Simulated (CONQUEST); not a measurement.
Set-up for a self-consistent single point of Al (Fm-3m, 4 atoms in the cell; from Materials Project mp-134, changed as shown).

```
Al
1.0
    3.94628     0.00000     0.00000
    0.00000     3.94628     0.00000
    0.00000     0.00000     3.94628
Al
4
Direct
  0.00000   0.00000   0.00000
  0.00000   0.50000   0.50000
  0.50000   0.00000   0.50000
  0.50000   0.50000   0.00000
```

Computed with LDA (PW92), numerical atomic orbitals double-zeta with polarisation (the shipped basis), PseudoDojo norm-conserving potentials made for LDA run with CONQUEST.

CONQUEST settings:

| setting | value |
|---|---|
| basis | DZP |
| Diag.MPMeshX, Y, Z | 12 12 12 |
| potentials | PseudoDojo norm-conserving LDA |
| Grid.GridCutoff | 70 Ha |
| DM.SolutionMethod | diagon |
| Diag.kT | 0.003675 Ha |
| Diag.GammaCentred | true |
| minE.SCTolerance | 1.0e-06 |
| SC.MaxIters | 100 |
| SC.LinearMixingFactor | 0.5 |
| SC.KerkerPreCondition | true |
| SC.KerkerFactor | 0.5 1/bohr |
| AtomMove.TypeOfRun | static |

Results:

| Property | Value |
|---|---|
| Number of valence electrons | 12 |
| Number of bands | 52 |
| Number of k-points after the program's reduction | 1063 |
| Size of the basis | 52 |
| Number of SCF iterations | 14 |
| FFT grid | 32 × 32 × 32 |
| Free energy E − TS | -256.6577 eV |
| Fermi level (on the code's own zero) | -6.25 eV |
| Pressure | 2.85 GPa |

Stress (GPa, positive for compression):
```
2.85  0.00  0.00
0.00  2.85  0.00
0.00  0.00  2.85
```

For comparison: a first run was changed to give this one (lattice scaled by 0.98), and from it to this one the free energy goes up by 3.9 meV/atom and the pressure goes from -2.22 to 2.85 GPa.

The program uses no crystal symmetry, so grid and mesh can part values that symmetry would make equal. The atom-centred basis is finite, which shifts total energies and pressures against plane waves. The structure comes from a collection of computed structures, made at another level of theory; the collection holds predicted forms beside known ones. Its lattice was then scaled.

Cost on one core: very roughly 5 core-minutes.
